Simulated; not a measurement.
**Si3N4 with carbon replacing Si — gradients around a point defect**

Defect: carbon replacing Si, neutral cell, 42 atoms; a supercell of Si3N4 (space group P6_3/m) built from a structure deposited in the COD, with the ions relaxed around the defect (PBE).

Space group Pm (No. 6); a = 7.6170, b = 8.7402, c = 7.6170 Å, β = 120.00°.

| site | Wyckoff | site symmetry | x | y | z |
| --- | --- | --- | --- | --- | --- |
| C | 1b | m | 0.5949 | 0.5000 | 0.8240 |
| Si2 | 2c | 1 | 0.5880 | 0.1737 | 0.8211 |
| Si4 | 2c | 1 | 0.7674 | 0.3364 | 0.6000 |
| Si5 | 1a | m | 0.7673 | 0.0000 | 0.5946 |
| Si7 | 1b | m | 0.1869 | 0.5000 | 0.7745 |
| Si8 | 2c | 1 | 0.1722 | 0.1679 | 0.7689 |
| Si10 | 2c | 1 | 0.4094 | 0.3337 | 0.1774 |
| Si11 | 1a | m | 0.4057 | 0.0000 | 0.1744 |
| Si13 | 1b | m | 0.2489 | 0.5000 | 0.4204 |
| Si14 | 2c | 1 | 0.2259 | 0.1673 | 0.4010 |
| Si16 | 2c | 1 | 0.8240 | 0.3403 | 0.2250 |
| Si17 | 1a | m | 0.8189 | 0.0000 | 0.2238 |
| N19 | 1b | m | 0.3649 | 0.5000 | 0.6875 |
| N20 | 2c | 1 | 0.3267 | 0.1686 | 0.6621 |
| N22 | 2c | 1 | 0.6707 | 0.3366 | 0.3367 |
| N23 | 1a | m | 0.6663 | 0.0000 | 0.3337 |
| N25 | 1b | m | 0.6883 | 0.5000 | 0.6832 |
| N26 | 2c | 1 | 0.7008 | 0.1674 | 0.6717 |
| N28 | 2c | 1 | 0.0320 | 0.3369 | 0.7032 |
| N29 | 1a | m | 0.0295 | 0.0000 | 0.7016 |
| N31 | 1b | m | 0.3317 | 0.5000 | 0.0354 |
| N32 | 2c | 1 | 0.3321 | 0.1675 | 0.0311 |
| N34 | 2c | 1 | 0.3044 | 0.3326 | 0.3340 |
| N35 | 1a | m | 0.2960 | 0.0000 | 0.3276 |
| N37 | 1b | m | 0.9828 | 0.5000 | 0.3120 |
| N38 | 2c | 1 | 0.9613 | 0.1688 | 0.2847 |
| N40 | 2c | 1 | 0.6639 | 0.3538 | 0.9554 |
| N41 | 1a | m | 0.6598 | 0.0000 | 0.9626 |

One atom of each set is listed; the run and its k-mesh use a cell of 42 atoms with edges of 7.62, 7.62, 8.74 Å.

Method: Kohn–Sham DFT, PBE, plane waves and PAW (field gradients read without the response of the frozen cores, which leaves them typically 4 to 6 % off), scalar-relativistic, 420 eV cutoff, Γ-centred 4×4×3 k-points, Fermi–Dirac smearing 0.01 eV.

C_Q = eQV_zz/h, which is 24.18 MHz for Q = 1 b and V_zz = 10²¹ V/m²; η = (V_xx − V_yy)/V_zz.

Moments used: Q(14N) = 20.44 mb. A dash for C_Q marks nuclei without such a moment.

Problem. What gradients do the nuclei at and around the defect feel?

Solution. The run is not spin-polarised.

| site | atoms alike | distance (Å) | to the next image (Å) | V_zz (10²¹ V/m²) | η | C_Q (MHz) |
| --- | --- | --- | --- | --- | --- | --- |
| C | 1 | 0.00 | 7.62 | -0.39 | 0.58 | – |
| N19 | 1 | 1.53 | 6.25 | -8.70 | 0.86 | -4.30 |
| N40 | 2 | 1.54 | 6.98 | -9.00 | 0.79 | -4.45 |
| N25 | 1 | 1.55 | 6.22 | -8.61 | 0.85 | -4.25 |
| Si2 | 2 | 2.85 | 5.89 | 1.47 | 0.88 | – |
| Si13 | 1 | 2.88 | 4.78 | 1.85 | 0.22 | – |
| Si11 | 1 | 5.67 | 5.67 | 0.99 | 0.26 | – |
| N29 | 1 | 5.83 | 5.83 | -5.19 | 0.14 | -2.56 |

The nearest sites are listed, then the nearest (where missing) and the farthest of each element: 8 of 28 sites, with |V_zz| up to 6.06 on the others.

In the pure host the sites of N and Si aren't cubic and carry a gradient already, which isn't given here, so their values aren't the defect's effect alone.

The impurity has 4 N at 1.53–1.55 Å.

The defect repeats with the cell of 42 atoms, so it feels its images. Si11 and N29 lie about as near to a second image as to the first, so V_zz and η there (zeros too) aren't those beside a lone defect. The relaxation keeps the site symmetry m of the start, so the impurity can move only within its mirror plane; a start off the site could end lower. Where η is near 1 the sign of V_zz means little.

Timing: the run behind this (42 atoms in its input) took 65 s of wall time on 4 threads of AMD EPYC 9R45 (Zen 5), with a peak memory of 2.3 GiB. Command: `dft run input.yaml --threads 4 --pin off --max-ram 8192MiB --backend cpu --events-out ev --progress --plain --runs-dir out`. The machine was shared, so the time is rough. The program was a development build.
